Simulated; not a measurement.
A starting guess for MoS$_{2}$:

```
CELL_PARAMETERS angstrom
      1.83337     1.05849     5.55825
     -1.83337     1.05849     5.55825
      0.00000    -2.11699     5.55825
ATOMIC_POSITIONS crystal
  Mo 0.00000 0.00000 0.00000
  S  0.25200 0.25200 0.25200
  S  0.74800 0.74800 0.74800
```

Problem. What pressure and largest force component does plane-wave PAW r²SCAN find here?

Solution. -11.8 GPa and 0.41 eV/Å.

Problem. Cell and atoms are relaxed under the start's symmetry. What changes?

Solution. The volume shrinks by 13.1 % and the energy changes by -316 meV/atom; space group R-3m. Structure at the end of this first relaxation, on a coarse k-mesh:
```
CELL_PARAMETERS angstrom
      1.60827     0.92853     6.27431
     -1.60827     0.92853     6.27431
      0.00000    -1.85707     6.27431
ATOMIC_POSITIONS crystal
  Mo 0.00000 0.00000 0.00000
  S  0.25077 0.25077 0.25077
  S  0.74923 0.74923 0.74923
```

The cell is a constructed one: a structure type filled with these elements; the Crystallography Open Database files this formula in space group No. 166, but the cells were not matched. It is not the phase usual at ambient conditions (space group No. 160, 194). The cell was relaxed with r²SCAN under the symmetry of its start; its stability against distortions is not shown here. No spin polarisation was allowed. A crystal of weakly bound layers computed without a dispersion correction: the cell and the soft elastic constants depend strongly on that.

Potentials: the later of the program's two PAW sets.
